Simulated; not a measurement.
HgI₂ in space group P4_2/nmc (No. 137; Hg on 2b, I on 4d) at seven volumes, LDA in a plane-wave PAW code, shape and atoms relaxed at each. One row is withheld.

| V (Å³/atom) | P (GPa) | gap on the k-mesh (eV) |
|---|---|---|
| 33.851 | 2.49 | 0.81 |
| 34.967 | 1.47 | 0.83 |
| 36.083 | 0.64 | 0.87 |
| 37.199 | 0.00 | 0.90 |
| 38.315 | -0.47 | 0.94 |
| 39.431 | ? | ? |
| 40.547 | -1.00 | 1.05 |

**Question.** Fit the shown pressures and predict the withheld one.

**Answer.** P = (3/2)B₀(x^(7/2) − x^(5/2))[1 + (3/4)(B′ − 4)(x − 1)] with x = (V₀/V)^(2/3). Least squares on the six rows gives V₀ = 37.223 Å³/atom, B₀ = 17.6 GPa, B′ = 8.87. At V = 39.431, x = 0.9623 and P = -0.78 GPa. The run itself gave -0.80 GPa.

**Question.** Do the same for the gap.

**Answer.** A parabola in y = ln(V/V₀) gives E_g = 0.90 + (1.4)y + (4)y² eV; at y = 0.0576 that is 0.99 eV. The run gave 0.99 eV.

The first step of the workflow began from a Materials Project structure, measured or hypothetical; the Crystallography Open Database files this formula in space group No. 137, but the cells were not matched. Its standing as an ambient phase is unchecked. The cell was relaxed with LDA under the symmetry of its start; of distortions, only those at the zone centre were tested. A crystal of weakly bound layers computed without a dispersion correction: the cell and the soft elastic constants depend strongly on that. Scalar-relativistic: spin–orbit coupling is off unless named, which matters more the heavier the elements.

Potentials: the later of the program's two PAW sets.
